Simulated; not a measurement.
Li2Se:
```
Li2Se
1.0
    0.00000     2.97239     2.97239
    2.97239     0.00000     2.97239
    2.97239     2.97239     0.00000
Li Se
2 1
Direct
  0.25000   0.25000   0.25000
  0.75000   0.75000   0.75000
  0.00000   0.00000   0.00000
```

Relaxed with PBEsol.

**Question.** Give the optical modes at the zone centre with their infrared activity from DFPT, PBEsol in a plane-wave PAW code.

**Answer.** Transverse frequencies, without the LO–TO term; a row sums one degenerate level.

```tsv
ω (cm⁻¹)	degeneracy	IR ((D/Å)²/amu)	activity	symmetry
286	3	20.81	IR	T1u
351	3	0.00	IR-inactive	T2g
```

**Question.** How high does the top mode go among those that the LO–TO term moves?

**Answer.** 382 cm⁻¹ for q along x.

Space group Fm-3m (anti-fluorite). Symmetry was held in the PBEsol relaxation; of distortions, only those at the zone centre were tested.

Potentials: the later of the program's two PAW sets.
